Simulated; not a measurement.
Input:

Input:
```yaml
crystal:
  lattice:
    - [0.0, 3.2123504185, 3.2123504185]
    - [3.2123504185, 0.0, 3.2123504185]
    - [3.2123504185, 3.2123504185, 0.0]
  atoms:
    - { symbol: Tl, position: [0.0, 0.0, 0.0] }
    - { symbol: Br, position: [0.5, 0.5, 0.5] }
kpoints:
  mp_grid: { grid: [8, 8, 8] }
basis: { xc_grid: 2 }
hamiltonian:
  xc: lda
  pseudopotentials: { kind: paw }
scf:
  occupations: { method: gaussian, width: 0.01 }
relax:
  f_tol: 0.002
  max_steps: 60
  cell: { stress_tol: 0.008 }
output: { eigenvalues: true }
```

Output (shortened):

```
Pseudopotential: Tl, paw, valence charge 13
Pseudopotential: Br, paw, valence charge 7
Functional definition: SPW92
Crystal: 2 atoms, lattice volume = 66.298 Å³
Basis set: ecut = 420 eV, 1291 PW (Γ), exchange–correlation on 64×64×64 points (8 copies of the dense FFT grid, shifted against one another)
Bands: 14, of which v1, the nominal top of the filled ones, is band 10 counted from 1 (9 counted from 0)
Symmetry: 48 space group operations
Space group: Fm-3m (ITA 225), of the structure as read, at distance tolerance 4.0e-5 Å
k-points: 29 of 512
SCF iter   1: F=—  HF=-13841.895544 eV  |F-HF|=—  |Δ(HF+E_count)|=         —  Δρ=4.43e-3  dr2=1.41e-2  ethr=1.77e-3  ⟨swp⟩=7.0  Hψ=2350  notcnv=0
preconditioner: auto → none
SCF iter   2: F=—  HF=-13841.889543 eV  |F-HF|=—  |Δ(HF+E_count)|=   6.00e-3  Δρ=1.73e-3  dr2=1.18e-3  ethr=7.05e-5  ⟨swp⟩=2.3  Hψ=1016  notcnv=0
SCF iter   3: F=—  HF=-13841.889222 eV  |F-HF|=—  |Δ(HF+E_count)|=   3.21e-4  Δρ=5.02e-4  dr2=1.96e-4  ethr=5.90e-6  ⟨swp⟩=2.0  Hψ=785  notcnv=0
SCF iter   4: F=—  HF=-13841.889172 eV  |F-HF|=—  |Δ(HF+E_count)|=   4.92e-5  Δρ=1.48e-4  dr2=1.18e-5  ethr=9.81e-7  ⟨swp⟩=2.3  Hψ=534  notcnv=0
SCF iter   5: F=—  HF=-13841.889169 eV  |F-HF|=—  |Δ(HF+E_count)|=   3.54e-6  Δρ=1.65e-5  dr2=8.39e-8  ethr=5.88e-8  ⟨swp⟩=2.3  Hψ=684  notcnv=0
SCF iter   6: F=-13841.889169 eV  HF=-13841.889169 eV  |F-HF|=1.00e-9  |Δ(HF+E_count)|=   4.69e-9  Δρ=1.55e-6  dr2=1.32e-9  ethr=4.19e-10  ⟨swp⟩=3.4  Hψ=1767  notcnv=0
SCF 1 converged in 6 iterations: F = -13841.889169 eV  dr2 = 1.32e-9
relax step   1: F+E_penalty+E_count = -13841.88916876 eV  Δ(F+E_penalty+E_count) = +0.000e0 eV  max|allowed force component| = 0.0 eV/Å  Δτ_max = 0.0000 Å  P = -0.047 GPa  Ω = 66.298 Å³  (6 SCF iters, dr2 threshold 1.00e-7 eV, accepted)
Crystal: 2 atoms, lattice volume = 66.206 Å³
iter 1 solved again at ethr=1.82e-8 eV; its pass at ethr=3.10e-3 eV (dr2=3.65e-6 eV) is discarded
SCF iter   1: F=—  HF=-13841.889202 eV  |F-HF|=—  |Δ(HF+E_count)|=         —  Δρ=4.14e-5  dr2=3.01e-6  ethr=1.82e-8  ⟨swp⟩=2.1  Hψ=2680  notcnv=0
preconditioner: auto → none
SCF iter   2: F=—  HF=-13841.889201 eV  |F-HF|=—  |Δ(HF+E_count)|=   1.06e-6  Δρ=2.40e-5  dr2=3.69e-7  ethr=1.50e-8  ⟨swp⟩=3.0  Hψ=691  notcnv=0
SCF iter   3: F=—  HF=-13841.889201 eV  |F-HF|=—  |Δ(HF+E_count)|=   1.06e-7  Δρ=7.90e-6  dr2=4.89e-8  ethr=1.84e-9  ⟨swp⟩=2.2  Hψ=688  notcnv=0
SCF iter   4: F=-13841.889201 eV  HF=-13841.889201 eV  |F-HF|=7.59e-10  |Δ(HF+E_count)|=   1.47e-8  Δρ=1.97e-6  dr2=2.67e-9  ethr=2.71e-11  ⟨swp⟩=3.7  Hψ=1628  notcnv=0
SCF 2 converged in 4 iterations: F = -13841.889201 eV  dr2 = 2.67e-9
relax step   2: F+E_penalty+E_count = -13841.88920060 eV  Δ(F+E_penalty+E_count) = -3.184e-5 eV  max|allowed force component| = 0.0 eV/Å  Δτ_max = 0.0000 Å  P = -0.010 GPa  Ω = 66.206 Å³  energy of the carried Pulay correction = +1.557e-5 eV  (4 SCF iters, …
Crystal: 2 atoms, lattice volume = 66.180 Å³
iter 1 solved again at ethr=1.63e-9 eV; its pass at ethr=3.10e-3 eV (dr2=3.26e-7 eV) is discarded
SCF iter   1: F=—  HF=-13841.889206 eV  |F-HF|=—  |Δ(HF+E_count)|=         —  Δρ=1.28e-5  dr2=2.74e-7  ethr=1.63e-9  ⟨swp⟩=2.1  Hψ=2681  notcnv=0
preconditioner: auto → none
SCF iter   2: F=—  HF=-13841.889206 eV  |F-HF|=—  |Δ(HF+E_count)|=   9.44e-8  Δρ=7.62e-6  dr2=3.65e-8  ethr=1.37e-9  ⟨swp⟩=2.7  Hψ=637  notcnv=0
SCF iter   3: F=—  HF=-13841.889206 eV  |F-HF|=—  |Δ(HF+E_count)|=   9.86e-9  Δρ=2.46e-6  dr2=5.08e-9  ethr=1.82e-10  ⟨swp⟩=2.0  Hψ=688  notcnv=0
SCF iter   4: F=—  HF=-13841.889206 eV  |F-HF|=—  |Δ(HF+E_count)|=   1.11e-9  Δρ=1.07e-6  dr2=9.56e-10  ethr=2.54e-11  ⟨swp⟩=1.1  Hψ=416  notcnv=0
SCF iter   5: F=-13841.889206 eV  HF=-13841.889206 eV  |F-HF|=1.64e-11  |Δ(HF+E_count)|=  2.46e-10  Δρ=2.35e-7  dr2=4.27e-11  ethr=1.34e-12  ⟨swp⟩=5.0  Hψ=1490  notcnv=0
SCF 3 converged in 5 iterations: F = -13841.889206 eV  dr2 = 4.27e-11
relax step   3: F+E_penalty+E_count = -13841.88920589 eV  Δ(F+E_penalty+E_count) = -5.293e-6 eV  max|allowed force component| = 0.0 eV/Å  Δτ_max = 0.0000 Å  P = +0.000 GPa  Ω = 66.180 Å³  energy of the carried Pulay correction = +2.003e-5 eV  (5 SCF iters, …
Crystal: 2 atoms, lattice volume = 66.180 Å³
iter 1 solved again at ethr=1.99e-7 eV; its pass at ethr=3.10e-3 eV (dr2=3.99e-5 eV) is discarded
SCF iter   1: F=—  HF=-13841.889179 eV  |F-HF|=—  |Δ(HF+E_count)|=         —  Δρ=2.87e-6  dr2=9.48e-10  ethr=1.99e-7  ⟨swp⟩=4.2  Hψ=3785  notcnv=0
preconditioner: auto → none
SCF iter   2: F=—  HF=-13841.889181 eV  |F-HF|=—  |Δ(HF+E_count)|=   1.71e-6  Δρ=1.43e-6  dr2=3.46e-10  ethr=4.74e-12  ⟨swp⟩=4.0  Hψ=1160  notcnv=0
SCF iter   3: F=—  HF=-13841.889181 eV  |F-HF|=—  |Δ(HF+E_count)|=  1.82e-12  Δρ=6.48e-7  dr2=6.34e-11  ethr=1.73e-12  ⟨swp⟩=2.0  Hψ=582  notcnv=0
SCF iter   4: F=—  HF=-13841.889181 eV  |F-HF|=—  |Δ(HF+E_count)|=  3.64e-12  Δρ=6.82e-8  dr2=9.47e-13  ethr=3.17e-13 (applied; sched 1.00e-12)  ⟨swp⟩=2.1  Hψ=593  notcnv=0
SCF iter   5: F=-13841.889181 eV  HF=-13841.889181 eV  |F-HF|=5.46e-12  |Δ(HF+E_count)|=  5.46e-12  Δρ=2.60e-8  dr2=2.09e-13  ethr=1.00e-12  ⟨swp⟩=5.0  Hψ=1560  notcnv=0
SCF 4 converged in 5 iterations: F = -13841.889181 eV  dr2 = 2.09e-13
relax step   4: F+E_penalty+E_count = -13841.88918082 eV  Δ(F+E_penalty+E_count) = +2.507e-5 eV  max|allowed force component| = 0.0 eV/Å  Δτ_max = 0.0000 Å  P = +0.000 GPa  Ω = 66.180 Å³  stress off target by 1.94e-4 GPa  SCF on the basis re-selected at this …
basis re-selected at this cell: Δ(F+E_penalty+E_count) = +2.507e-5 eV, ΔP = +0.000 GPa vs the last step
the relaxation is at rest under the 48 symmetry operations that the run kept from its start: a minimum is not shown …
SCF converged after 5 iterations
Stability not checked: this state was not tested for a lower state beside it, because too few of the mixer's solves of this state at the end of the SCF gave a …
Free energy (F): -13841.889181 eV
Harris-Foulkes:  -13841.889181 eV  (|F-HF|=5.46e-12)
Internal energy: -13841.889181 eV  (E = F + TS)
E sigma→0 (E₀):  -13841.889181 eV
Fermi energy:    5.645399 eV
--- Per-component energies (eV) ---
  E_band       = -56.482798
  E_kinetic    = 465.571810
  E_local      = -1298.073923  (includes V_loc(G=0)·N_el)
  E_nonlocal   = 393.907301
  E_hartree    = 456.909275
  E_xc         = -490.431064
  E_vxc        = -248.059546  (∫ρ·V_xc dr)
  E_paw        = -12026.695172  (= ΣΔE_a)
  E_vpaw       = -283.647017  (= ΣTr[D̂ρ^β])
  E_aug_tail   = 0.000031  (compensation charges beyond the density's cutoff)
  E_ewald      = -1343.142390
  E_core_change = 0.064950  (= ΣΔE_core)
  E_smearing   =  0.000000  (= −TS)
  E_closure    =  0.000000  (closes the sum)
  Σ components = -13841.889181   (vs F -13841.889181, Δ=0.00e0)
  [band-id]    e_kinetic+e_local+e_nonlocal+2·e_hartree+e_vxc+e_vpaw+e_augmentation_tail = -56.482795   (vs E_band -56.482798, Δ=2.68e-6)
--- Forces (eV/Å), atoms counted from 1 ---
  atom   1  Tl     0.00000000     0.00000000     0.00000000
  atom   2  Br     0.00000000     0.00000000     0.00000000
  max |Σ_I F_I| component: 0.0 eV/Å
--- Stress (GPa, compression-positive) ---
        0.000194       0.000000       0.000000
        0.000000       0.000194       0.000000
        0.000000       0.000000       0.000194
  P = ⅓ Tr σ = 0.0002 GPa (0.002 kbar)
--- Band table (eV; the first three rows and the last of 29) ---
  k-point 0: bands = ["-9.6950", "-5.3204", "-5.3204", "-5.3195", "-5.3195", "-5.3195", "0.2737", "2.6921", "2.6921", "2.6921", "11.0875", "11.0875", "11.0875", "12.6085"]
  k-point 1: bands = ["-9.6620", "-5.3287", "-5.3287", "-5.3198", "-5.3126", "-5.3126", "-0.0138", "2.7238", "2.7238", "3.0431", "9.8497", "10.4884", "10.4884", "12.4341"]
  k-point 2: bands = ["-9.5800", "-5.3489", "-5.3489", "-5.3218", "-5.2955", "-5.2955", "-0.5364", "2.8052", "2.8052", "3.7570", "8.2344", "9.5438", "9.5438", "12.4282"]
  k-point 28: bands = ["-9.4629", "-5.3366", "-5.3048", "-5.3048", "-5.2535", "-5.1917", "-0.1270", "1.4803", "1.4803", "3.7912", "8.3946", "9.7292", "9.7292", "13.6636"]
--- Relaxed structure (3 steps of the walk, 3 accepted, 1 SCFs on fresh bases) ---
  F+E_penalty+E_count = -13841.88918082 eV   max|allowed force component| = 0.0 eV/Å   (the final SCF, on the basis selected at the relaxed cell)
  cell:  # Å, volume = 66.1799 Å³
    - [0.0, 3.2104463467667914, 3.2104463467667914]
    - [3.2104463467667914, 0.0, 3.2104463467667914]
    - [3.2104463467667914, 3.2104463467667914, 0.0]
  atoms:
    - { symbol: Tl, position: [0.0, 0.0, 0.0] }
    - { symbol: Br, position: [0.5, 0.5, 0.5] }
```

Cost: very roughly 8 core-seconds on shared cores.

The first step of the workflow began from a Materials Project structure, measured or hypothetical; the Crystallography Open Database copy checked does not list it. COD files the formula under space group No. 221, so this cell is another polymorph or a model. Its standing as an ambient phase is unchecked. Symmetry was held in the LDA relaxation; its stability against distortions is not shown here. Spin–orbit coupling is left out wherever it is not named.

Potentials: the later of the program's two PAW sets.

The program is a plane-wave DFT code.
